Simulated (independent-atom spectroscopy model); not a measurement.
**X-ray reflectivity of TiSi₂ / GaN / SiO₂ / Si**

Model calculation of the specular X-ray reflectivity by Parratt recursion with Névot-Croce roughness and Henke factors; no beam divergence or background; θ is the grazing angle of incidence, not 2θ. Photon energy 8047.8 eV; layers from the top.

| layer | density (g/cm³) | thickness (nm) | roughness of its top (nm) |
| --- | --- | --- | --- |
| TiSi₂ | 3.79 | 8.44 | 0.97 |
| GaN | 5.88 | 2.81 | 0.11 |
| SiO₂ | 2.18 | 9.49 | 0.56 |
| Si | 2.33 | substrate | 0.67 |

(θ (°), log₁₀ R): (0.100, -0.02), (0.150, -0.03), (0.200, -0.04), (0.250, -0.20), (0.300, -0.43), (0.350, -0.84), (0.400, -1.59), (0.450, -3.75), (0.500, -2.37), (0.550, -2.03), (0.600, -1.99), (0.650, -2.10), (0.700, -2.35), (0.750, -2.75), (0.800, -3.32), (0.850, -3.53), (0.900, -3.29), (0.950, -3.16), (1.000, -3.16), (1.050, -3.26), (1.100, -3.47), (1.150, -3.79), (1.200, -4.21), (1.250, -4.59), (1.300, -4.66), (1.350, -4.63), (1.400, -4.67), (1.450, -4.81), (1.500, -5.08), (1.550, -5.52), (1.600, -6.15), (1.650, -6.07), (1.700, -5.76), (1.750, -5.64), (1.800, -5.61), (1.850, -5.58), (1.900, -5.52), (1.950, -5.44), (2.000, -5.36), (2.050, -5.31)

The reflectivity stays below one half from 0.3° on. Away from its ends the grid shows 4 minima deeper than 0.02 in log₁₀ R, and log₁₀ R is -5.3 at 2.05°.
